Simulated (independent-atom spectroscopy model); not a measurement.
Simulated: angle-resolved photoelectron peak ratio of a uniform film on a substrate, with effective attenuation lengths from TPP-2M inelastic mean free paths (nominal band gaps) corrected for elastic scattering by the single-scattering albedo, Dirac-Hartree-Slater cross sections, magic-angle geometry in the dipole approximation. Angles are from the surface normal. Film BaTiO₃ (5.78 g/cm³) on Si (2.33 g/cm³), photon energy 9251.7 eV, peaks Ba 2p3/2 (film) and Si 1s (substrate).

Attenuation lengths: 5.30 nm for the film peak in the film, 9.12 nm for the substrate peak in the film and 12.1 nm in the substrate.

Task: The model is R = R∞·[1 − exp(−d/(L_f cos θ))]/exp(−d/(L_s cos θ)), with L_f and L_s the lengths of the film and substrate peaks in the film, and R∞ = 1.399 the ratio of the two bulk signals. How thick is the film?

```tsv
emission angle (°)	film/substrate ratio
0	0.463
10	0.470
20	0.494
30	0.537
40	0.611
45	0.664
50	0.735
55	0.830
```

Result: d = 1.7 nm. At normal emission 1 − exp(−d/L_f) = 0.274 and exp(−d/L_s) = 0.830, which gives R ≈ 0.463.
